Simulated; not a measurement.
RbI (rock salt, Fm-3m), LDA in a plane-wave PAW code: ε∞ = 3.04, cell volume 89.65 Å³. Infrared-active transverse modes:

```json
[
 {"ω_TO (cm⁻¹)": "85.5", "oscillator strength S_xx (e²/amu)": "0.02511"}
]
```

Task: Compute the static dielectric constant.

Result: Each mode adds (4.921e7/V) S/ω²: 1.89. So ε0 = 4.92.

Task: What LO frequency does the Lyddane–Sachs–Teller relation give?

Result: ω_LO = ω_TO √(ε0/ε∞) = 109 cm⁻¹.

The cell was relaxed with LDA under the symmetry of its start; phonons on a q-mesh show no instability. Spin–orbit coupling is left out wherever it is not named.

Potentials: the later of the program's two PAW sets.
